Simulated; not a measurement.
**Zr: one structure**

The cell below is in an arbitrary setting: basis, origin, orientation and order of atoms are not standard.

```
CELL_PARAMETERS angstrom
      0.00000     3.13821     3.13821
      3.13821     0.00000     3.13821
      0.00000     3.13821    -3.13821
ATOMIC_POSITIONS crystal
  Zr 0.84284 0.25844 0.60912
  Zr 0.59284 0.75844 0.35912
```

Task: Determine the space group and list the independent atoms.

Result: Cubic, point group m-3m, Pearson symbol cF8, diamond structure; the primitive cell holds 2 atoms. Sites, in one of the equivalent choices of origin:

Space group Fd-3m, origin choice 1 (No. 227); a = b = c = 6.2764 Å, α = β = γ = 90.00°

```json
[
 {"atom": "Zr", "site": "8a", "symmetry": "-43m", "x": "0.0000", "y": "0.0000", "z": "0.0000"}
]
```

Relaxed structure: PBE, not spin-polarised, no dispersion term. This is a model phase: the elements were set into a structure type, and it need not exist. Worked out with spglib and pymatgen to 0.01 Å.
